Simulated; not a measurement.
# Th₃Si in the antiAuCu3 structure

The computed numbers are results of PBEsol, scalar-relativistic (no spin polarisation) in a plane-wave PAW code at 420 eV, Γ-centred 8×8×8 mesh, 0.05 eV Gaussian smearing; PAW files: the program's generated set soft_2.

```
CELL_PARAMETERS angstrom
4.71239 0.00000 0.00000
0.00000 4.71239 0.00000
0.00000 0.00000 4.71239
ATOMIC_POSITIONS crystal
Th 0.00000 0.50000 0.50000
Th 0.50000 0.50000 0.00000
Th 0.50000 0.00000 0.50000
Si 0.00000 0.00000 0.00000
```

The start was a prototype's sites filled with these elements, not a measured cell.

The cell above was scaled in volume, its shape and atoms being fixed by the lattice's symmetry. Energies are counted from the cell above.

Cell and atoms are those of this level's equilibrium.

```csv
V (Å³/atom),ΔE (meV/atom),P (GPa)
25.12,?,?
25.64,2.3,1.6
26.16,0.0,-0.1
26.68,2.8,-1.6
27.21,10.3,-3.0
```

(1) Fill in the withheld row.

(2) What do the points give for the equilibrium volume, the bulk modulus and its pressure derivative (third-order Birch–Murnaghan)?

Answers:

(1) ΔE (meV/atom): 10.4, P (GPa): 3.4.

(2) V0 = 26.13 Å³/atom, B0 = 79 GPa, B0′ isn't fixed: the energies give 4.5, and a fit of the pressures differs by over 0.35.

B0·V0 = 79.4 GPa × 26.13 Å³ = 12.95 eV/atom sets the scale: near the minimum ΔE ≈ ½ B0 V0 x², with x = V/V0 − 1, and a pressure of 0.8 GPa squeezes the volume by about 1 %. At the ends of the curve: x = −3.9 % predicts 9.7 meV/atom and the run gives 10.4; x = +4.1 % predicts 11.1 meV/atom and the run gives 10.3. The lopsidedness is anharmonic: atoms resist being pushed together more than being pulled apart.

No spin–orbit coupling, a notable omission for heavy elements. The run is a metal.

Time and hardware: 5 of the runs behind this (PBEsol single point; inputs of 4 atoms) needed 1.8 to 6.9 s of wall time each (median 1.9 s), on 4 threads (processor not recorded). The program was a development build.
